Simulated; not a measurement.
## Bi2Se3 (Bi2Te3 type, space group R-3m): map of one atom of the cell

Starting cell, Bi2Se3 (Bi2Te3 type, space group R-3m):

```
Bi2Se3
1.0
    2.07216     1.19636     9.48267
   -2.07216     1.19636     9.48267
    0.00000    -2.39272     9.48267
Bi Se
2 3
Direct
  0.40087   0.40087   0.40087
  0.59913   0.59913   0.59913
  0.00000   0.00000   0.00000
  0.21052   0.21052   0.21052
  0.78948   0.78948   0.78948
```

Two-dimensional scan of atom 4 (Se, nearest neighbour Bi at 2.863 Å; its periodic images, 4.1 Å or more away, move with it): u runs along (1.000, 0.000, 0.000), v along (0.000, 1.000, 0.000) (Cartesian). Cell and other atoms are fixed.

The numbers are results of PBE-D3(BJ) (plane waves to 420 eV, PAW, scalar-relativistic), not measurements. k mesh 8×8×8 (Γ-centred), Fermi-Dirac smearing 0.05 eV. Energies are smeared free energies. Compression counts positive. Bi2Se3 was relaxed with its symmetry unable to fall. Spin-orbit coupling is left out, though Bi is heavy. The zero of ΔE is the undisplaced structure. Axes are in Å.

ΔE (eV/cell), with u across and v down:

| v \ u | -0.720 | -0.360 | 0.000 | 0.360 | 0.720 |
|---|---|---|---|---|---|
| -0.720 | 2.935 | 1.163 | 0.662 | 1.163 | 2.935 |
| -0.360 | 1.838 | 0.604 | 0.215 | 0.604 | 1.838 |
| 0.000 | 1.010 | 0.259 | 0.000 | 0.259 | 1.010 |
| 0.360 | 0.779 | 0.424 | 0.303 | 0.424 | 0.779 |
| 0.720 | 1.275 | 1.355 | 1.413 | 1.355 | 1.275 |

P (GPa), with u across and v down:

```tsv
v \ u	-0.720	-0.360	0.000	0.360	0.720
-0.720	10.2	4.1	2.2	4.1	10.2
-0.360	6.5	2.1	0.7	2.1	6.5
0.000	3.6	0.9	0.0	0.9	3.6
0.360	2.6	1.4	1.0	1.4	2.6
0.720	4.4	4.8	5.0	4.8	4.4
```

What the scan shows:

```
Quantity                                                                                                                                       Value
-----------------------------------------------------------------------------  ---------------------------------------------------------------------
Principal force constants in the plane (five-point differences of the forces)                                                   3.9 eV/Å², isotropic
Centre of the map                                                                                                                          a minimum
Lowest place on the grid                                                                                       u = 0.000 Å, v = 0.000 Å (0 meV/cell)
Highest place on the grid, met at several equal points                         u = -0.720 Å, v = -0.720 Å; u = 0.720 Å, v = -0.720 Å (2935 meV/cell)
```

(For displaced atoms, the force is minus the slope of the energy, and its curvature is a force constant, which sets phonon frequencies.)
